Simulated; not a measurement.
A starting guess for Bi2EuSe3:

```
CELL_PARAMETERS angstrom
      4.16000     0.00000     0.00000
     -2.08000     3.60267     0.00000
      0.00000     0.00000    10.53560
ATOMIC_POSITIONS crystal
  Se 0.33333 0.66667 0.67997
  Bi 0.66667 0.33333 0.82072
  Se 0.00000 0.00000 0.00000
  Bi 0.33333 0.66667 0.17928
  Se 0.66667 0.33333 0.32003
  Eu 0.00000 0.00000 0.50000
```
Starting moments (μB, in the order of the atoms Se Bi Se Bi Se Eu): 0.0 0.0 0.0 0.0 0.0 7.0.

### Question
What pressure and largest force component does DFT-r²SCAN+D4 with PAW potentials find here?

### Answer
7.2 GPa and 1.14 eV/Å.

### Question
Cell and atoms are relaxed under the start's symmetry. What changes?

### Answer
The volume grows by 7.4 % and the energy changes by -210 meV/atom; space group P-3m1. Structure at the end of this first relaxation, on a coarse k-mesh:
```
CELL_PARAMETERS angstrom
      4.60553     0.00000     0.00000
     -2.30276     3.98850     0.00000
      0.00000     0.00000     9.23404
ATOMIC_POSITIONS crystal
  Se 0.33333 0.66667 0.67244
  Bi 0.66667 0.33333 0.84650
  Se 0.00000 0.00000 0.00000
  Bi 0.33333 0.66667 0.15350
  Se 0.66667 0.33333 0.32756
  Eu 0.00000 0.00000 0.50000
```

The cell is a constructed one: layered Bi2Se3, one layer a period, intercalated with one Eu a cell; neither database checked (COD, Materials Project) lists it. Its standing as an ambient phase is unchecked. Symmetry was held in the r²SCAN+D4 relaxation; whether a distortion lowers the energy is not shown. The runs shown start from the moments given; the last run of the workflow is ferromagnetic, the only order run, not a proven ground state. The cell computed holds one magnetic atom, so no antiferromagnetic order was within reach. Caveat: open 4f shells can settle in a state that is not the lowest. No Hubbard U is applied. Scalar-relativistic: spin–orbit coupling is off unless named, which matters more the heavier the elements.

Potentials: the later of the program's two PAW sets.
